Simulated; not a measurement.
One crystal and one scan (energy against volume) at two levels, PBE (plane waves to 420 eV, PAW, scalar-relativistic) and PBEsol (plane waves to 420 eV, PAW, scalar-relativistic), each from its own relaxed cell and on its own mesh.

The crystal is TiO$_{2}$ (anatase); the cell is scaled evenly about its relaxed volume V₀.

The energy includes the smearing's −TS. Both relaxed cells have the space group I4_1/amd. TiO2 is run without spin polarisation. TiO2 was relaxed with its symmetry unable to fall. With the shape held, the modulus is that of even scaling; a crystal free to change shape is softer.

```tsv
quantity	run 1	run 2
Lattice constant a (Å)	3.770	3.799
Lattice constant c (Å)	9.552	9.701
Relaxed volume (Å³/atom)	11.31	11.67
Band gap of the relaxed cell, no spin-orbit coupling (eV)	2.11	2.13
Bulk modulus at fixed cell shape B₀ (third-order Birch-Murnaghan fit) (GPa)	201.7	187.2
```

Task: Which run is which level?

Result: Run 2 is PBE, run 1 is PBEsol. PBE gives the higher value for: lattice constant a; lattice constant c; relaxed volume. PBE gives the lower value for: bulk modulus at fixed cell shape B₀. They agree on: band gap of the relaxed cell, no spin-orbit coupling (within 1.5 %).

(Under strain, the slope of the energy per volume gives the stress and its curvature an elastic modulus.)
